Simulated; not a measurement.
TaP₄Si₂:
```
CELL_PARAMETERS angstrom
      3.54033     0.00000     0.00000
     -1.77016     3.06601     0.00000
      0.00000     0.00000    45.00000
ATOMIC_POSITIONS crystal
  P  0.33333 0.66667 0.39553
  Si 0.66667 0.33333 0.41754
  P  0.66667 0.33333 0.46725
  Ta 0.00000 0.00000 0.50000
  P  0.66667 0.33333 0.53275
  Si 0.66667 0.33333 0.58246
  P  0.33333 0.66667 0.60447
```
Free-standing layer in the xy plane with vacuum along z and no interaction between images.

In-plane strain on the PBE-relaxed layer, atoms relaxed; PBE in a plane-wave PAW code. Strain along x alone lowers the symmetry to Amm2. Each strained cell is relaxed at fixed size and within its own symmetry, so buckling under compression is not allowed; words on stability below refer to the unstrained layer.

```csv
strain x / y (%),ΔE (meV/atom),tension xx (N/m),tension yy (N/m),thickness (Å),work function (eV)
-2 / -2,10.1,-5.38,-5.38,9.51,5.22
-1 / 0,1.0,-2.12,-0.46,9.43,5.27
0 / 0,0.0,0.01,0.01,9.40,5.29
1 / 0,(withheld),(withheld),(withheld),(withheld),(withheld)
2 / 2,(withheld),(withheld),(withheld),(withheld),(withheld)
```

### Question
Fill in the missing entries.

### Answer

- 1 / 0, ΔE (meV/atom): 1.0
- 1 / 0, tension xx (N/m): 2.03
- 1 / 0, tension yy (N/m): 0.49
- 1 / 0, thickness (Å): 9.38
- 1 / 0, work function (eV): 5.32
- 2 / 2, ΔE (meV/atom): 9.7
- 2 / 2, tension xx (N/m): 4.83
- 2 / 2, tension yy (N/m): 4.83
- 2 / 2, thickness (Å): 9.30
- 2 / 2, work function (eV): 5.37

Space group P-6m2 (MA2Z4 (prismatic core, outer Z over the empty site)-type). The layer was typed in or built on a layer type; whether it exists free-standing was not checked. The PBE relaxation kept the symmetry of its start; whether a distortion lowers the energy is not shown. The workflow began spin-polarised and lost its moments. The cell computed holds one Ta atom, so no antiferromagnetic order was within reach. Spin–orbit coupling is left out wherever it is not named.

Potentials: the later of the program's two PAW sets.
